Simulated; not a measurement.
**Profile along the Ca–N line in Ca3BiN (anti-perovskite)**

Ca3BiN (anti-perovskite)

Space group Pm-3m (No. 221); a = b = c = 4.885 Å, α = β = γ = 90.00°

```csv
atom,site,symmetry,x,y,z
Ca,3c,4/mm.m,0.0000,0.5000,0.5000
Bi,1a,m-3m,0.0000,0.0000,0.0000
N,1b,m-3m,0.5000,0.5000,0.5000
```

Fields along a shortest Ca–N line of a {110} plane (2.44 Å), from Ca to N, interpolated on the slice's grid (step about 0.3 Å). Calculation: r2SCAN (plane waves to 500 eV, PAW, scalar-relativistic). k mesh 7×7×7. Near the nuclei the fields are pseudised (PAW); where an atom keeps semicore shells as valence, they peak there. Ca3BiN was relaxed with its symmetry unable to fall. Spin-orbit coupling is left out, though Bi is heavy.

| distance from Ca (Å) | valence electron density (e/Å³) | electron localisation function |
|---|---|---|
| 0.00 | 6.64 | x |
| 0.12 | 6.64 | x |
| 0.24 | 6.18 | x |
| 0.37 | 5.25 | x |
| 0.49 | 4.00 | x |
| 0.61 | 2.67 | 0.86 |
| 0.73 | 1.56 | 0.78 |
| 0.85 | 0.82 | 0.52 |
| 0.98 | 0.46 | 0.25 |
| 1.10 | 0.31 | 0.15 |
| 1.22 | 0.28 | 0.15 |
| 1.34 | 0.32 | 0.31 |
| 1.46 | 0.43 | 0.56 |
| 1.59 | 0.65 | 0.77 |
| 1.71 | 1.00 | 0.82 |
| 1.83 | 1.54 | 0.82 |
| 1.95 | 2.25 | x |
| 2.07 | 2.99 | x |
| 2.20 | 3.39 | x |
| 2.32 | 3.39 | x |
| 2.44 | 3.39 | x |

x: too close to a nucleus for the ELF to mean much.

Density on the Ca–N line (2.44 Å) at its midpoint: 0.28 e/Å³. ELF at that point: 0.1.
